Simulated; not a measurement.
## A run on In₃Sb that went wrong

Someone meant to compute In₃Sb with PBE, plane waves and PAW and wrote this input.

```yaml
crystal:
  lattice:
    - [4.836962, 0.0, 0.0]
    - [0.0, 4.836962, 0.0]
    - [0.0, 0.0, 4.836962]
  atoms:
    - { symbol: In, position: [0.4694231943, 0.5165269644, 0.0089933917] }
    - { symbol: In, position: [0.507011649, -0.0226576463, 0.4560337933] }
    - { symbol: In, position: [-0.0284791342, 0.5152556795, 0.509979342] }
    - { symbol: Sb, position: [0.0243589642, -0.0034876697, 0.0041624524] }
basis:
  ecutwfc: 420
kpoints:
  mp_grid: { grid: [4, 4, 4] }
hamiltonian:
  xc: pbe
scf:
  occupations: { method: gaussian, width: 0.1 }
output:
  forces: true
  stress: true
  eigenvalues: true
relax:
  adjacent_minimum: "off"
  f_tol: 0.005
  max_steps: 3
  cell: { stress_tol: 0.05 }
```

Command:

```bash
dft run input.yaml --threads 1 --pin off --max-ram 2560MiB --backend cpu --events-out ev --progress --plain --runs-dir out
```

From the log (HF is the Harris–Foulkes energy, dr2 the density residual in eV):

```text
SCF iter   1: HF=-23277.818220 eV  Δρ=1.35e-3  dr2=2.71e-3
SCF iter   2: HF=-23277.814399 eV  Δρ=8.59e-4  dr2=1.47e-3
SCF iter   3: HF=-23277.814286 eV  Δρ=4.54e-4  dr2=3.95e-4
SCF iter   4: HF=-23277.814284 eV  Δρ=2.32e-4  dr2=4.02e-5
   ...
SCF 1 converged in 7 iterations: F = -23277.814267 eV  dr2 = 2.44e-8
relax step   1: F+E_penalty+E_count = -23277.81426725 eV  Δ(F+E_penalty+E_count) = +0.000e0 eV  max|allowed force component| = 3.493e-1 eV/Å  Δτ_max = 0.0000 Å  P = +0.477 GPa  Ω = 113.167 Å³  (7 SCF iters, dr2 threshold 1.00e-7 eV, accepted)
Crystal: 4 atoms, lattice volume = 113.876 Å³
Basis set: ecut = 420 eV, 2213 PW (Γ), exchange–correlation on 72×72×72 points (8 copies of the dense FFT grid, shifted against one another)
Initial density: handed on by an earlier stage of this run
SCF 2 converged in 6 iterations: F = -23277.871805 eV  dr2 = 3.39e-8
relax step   2: F+E_penalty+E_count = -23277.87180520 eV  Δ(F+E_penalty+E_count) = -5.754e-2 eV  max|allowed force component| = 1.108e-1 eV/Å  Δτ_max = 0.0919 Å  P = -0.219 GPa  Ω = 113.876 Å³  energy of the carried Pulay correction = -1.697e-4 eV  (6 SCF iters, dr2 threshold 4.00e-7 eV, accepted)
Crystal: 4 atoms, lattice volume = 113.851 Å³
Basis set: ecut = 420 eV, 2229 PW (Γ), exchange–correlation on 72×72×72 points (8 copies of the dense FFT grid, shifted against one another)
SCF iter   7: HF=-23277.897389 eV  Δρ=1.99e-6  dr2=5.97e-9
SCF iter   8: HF=-23277.897389 eV  Δρ=5.14e-7  dr2=5.96e-10
SCF iter   9: F=-23277.897389 eV  HF=-23277.897389 eV  Δρ=1.38e-7  dr2=3.87e-11
SCF 3 converged in 9 iterations: F = -23277.897389 eV  dr2 = 3.87e-11
relax step   3: F+E_penalty+E_count = -23277.89738889 eV  Δ(F+E_penalty+E_count) = -2.558e-2 eV  max|allowed force component| = 6.143e-2 eV/Å  Δτ_max = 0.1167 Å  P = -0.532 GPa  Ω = 113.851 Å³  energy of the carried Pulay correction = -1.636e-4 eV  (9 SCF iters, accepted)
Step failed. What follows is not a result of the run: it is the report of the last solve that finished, which converged after 9 SCF iterations.
Free energy (F): -23277.897389 eV
E sigma→0 (E₀):  -23277.890589 eV
Entropy (-TS):   -0.013601 eV (-3.400 meV/atom)
Fermi energy:    9.578170 eV
--- Forces (eV/Å), atoms counted from 1 ---
  atom   1  In    -0.02085942     0.04281602     0.03153311
  atom   2  In    -0.00834744    -0.06142946    -0.00484142
  atom   3  In    -0.01020194     0.03360534    -0.03533286
  atom   4  Sb     0.03940864    -0.01499169     0.00864127
--- Stress (GPa, compression-positive) ---
       -0.817528       0.142263      -0.416030
        0.142263      -0.278805       0.061851
       -0.416030       0.061851      -0.613710
  P = ⅓ Tr σ = -0.5700 GPa (-5.700 kbar)
```

**Question.** Why did this happen?

**Answer.** The fault is a relaxation cut at too few steps. Forces or stress still stood over their tolerances at the last step allowed. The cure is more steps.

Fix:

```diff
 relax:
-  max_steps: 3
+  max_steps: 100
```

With the mended input the run converges and gives no gap, a largest force of 0.001 eV/Å.

The mended run took 3.5 min on 1 thread of Intel(R) Xeon(R) Platinum 8259CL CPU @ 2.50GHz (Skylake/Cascade Lake), on a shared host, peak memory 0.48 GiB.